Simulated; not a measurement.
Question: Name crystals whose computed values (LDA in a plane-wave PAW code) fall in these windows: Θ_D (K) 220 to 310; G_Hill (GPa) 16 to 22.

Answer: 

```
crystal                              Θ_D (K)  G_Hill (GPa)
-----------------------------------  -------  ------------
Nb3Cl8, P-3m1 (Pearson symbol hP22)      264          19.7
```
Others may fit too.

Standing as an ambient phase not checked: Nb3Cl8, P-3m1 (Pearson symbol hP22). Weakly bound layers, chains or molecules computed without a dispersion correction, so cells and soft constants are ill determined: Nb3Cl8, P-3m1 (Pearson symbol hP22). The cell was relaxed under the symmetry of its start. Nb3Cl8 ran without spin polarisation and came out a metal, whereas the real crystal is an insulator with an unpaired electron on each Nb3 cluster. Scalar-relativistic: spin–orbit coupling is off unless named, which matters more the heavier the elements.

Potentials: the earlier of the program's two PAW sets. The files were generated under PBE; for other functionals the program regenerates the frozen cores, and for LDA and PBEsol the local potential too.
